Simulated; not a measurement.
# Computed properties of InRu3N

InRu3N (anti-perovskite, Pm-3m), a = b = c = 4.037 Å, α = β = γ = 90.00°.

Space group Pm-3m (No. 221), anti-perovskite; conventional cell a = b = c = 4.037 Å, α = β = γ = 90.00°.

Method: PBEsol (plane waves, PAW). The cell and atoms are relaxed at this level. Other levels are named where they apply.

Cell and energy:

- Volume per atom = 13.15 Å³
- Density = 10.91 g/cm³
- Formation energy from the elements (no fitted shifts) = 0.044 eV/atom

Electronic structure:

- Electronic character: metallic (no gap)
- Density of states at the Fermi level: 0.58 states/eV per atom (mean over ±0.08 eV)
- Gap with spin–orbit coupling: none (metallic)

Magnetism:

- Magnetic order = non-magnetic (starting moments vanished)

Mechanics:

* **Bulk modulus (Birch–Murnaghan fit)**: 267 GPa
* **Pressure derivative B′**: 4.8
* **Elastic constants (relaxed ions, GPa)**: C11 = 438, C12 = 182, C44 = 124
* **Mechanical stability**: stable (all eigenvalues of C positive)
* **Hill bulk and shear moduli**: 267 and 126 GPa
* **Young's modulus**: 326 GPa
* **Poisson's ratio**: 0.30
* **Debye temperature from the elastic constants**: 478 K

Phonons:

- Highest zone-centre frequency = 8.57 THz
- Zone-centre stability = no imaginary mode at Γ

The start of the workflow was typed in or built on a structure type; neither database checked (COD, Materials Project) lists it. Whether it is the stable phase at ambient conditions was not checked. The PBEsol relaxation kept the symmetry of its start. The workflow began spin-polarised and lost its moments. As this level gives no gap, shear constants depend on the k-mesh and smearing (Fermi–Dirac, 0.1 eV here). As this level gives no gap, phonon frequencies hold no LO–TO term and depend on the k-mesh and smearing (Fermi–Dirac, 0.1 eV here). The references are the lowest solids computed at this level, not always the standard phases (solids in place of the gases). Spin–orbit coupling is left out wherever it is not named.

Potentials: the earlier of the program's two PAW sets. The files were generated under PBE; for other functionals the program regenerates the frozen cores, and for LDA and PBEsol the local potential too.
